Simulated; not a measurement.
Mo₂N:
Space group I4₁/amd, origin choice 1 (No. 141); a = b = 4.254 Å, c = 8.025 Å, α = β = γ = 90.00°

```tsv
atom	site	symmetry	x	y	z
Mo	8e	2mm.	0.0000	0.0000	0.2391
N	4b	-4m2	0.0000	0.0000	0.5000
```
(The calculation used a cell of 6 atoms; values per cell refer to that cell.)

Relaxed at zero pressure with PBE (plane waves, PAW).

The volume is lowered by 3 % and shape and atoms relax at that volume. What pressure results, and how do the axes share the change?

9.6 GPa; a -0.8 %, b -0.8 %, c -1.4 %; the energy rises by 11 meV/atom.

Give the new structure.


Space group I4₁/amd, origin choice 1 (No. 141); a = 4.2184 Å, b = 4.2184 Å, c = 7.9160 Å, α = 90.00°, β = 90.00°, γ = 90.00°

```tsv
atom	site	symmetry	x	y	z
Mo	8e	2mm.	0.0000	0.0000	0.2376
N	4b	-4m2	0.0000	0.0000	0.5000
```

The phase is kept; no other phase was compared at this pressure.

Space group I4_1/amd (anti-anatase). The first step of the workflow began from a Materials Project structure, measured or hypothetical; the Crystallography Open Database files this formula in space group No. 141, but the cells were not matched. Whether it is the stable phase at ambient conditions was not checked. The cell was relaxed with PBE under the symmetry of its start. At this level the phase is dynamically unstable (imaginary phonons). The run is not spin-polarised.

Potentials: the later of the program's two PAW sets.
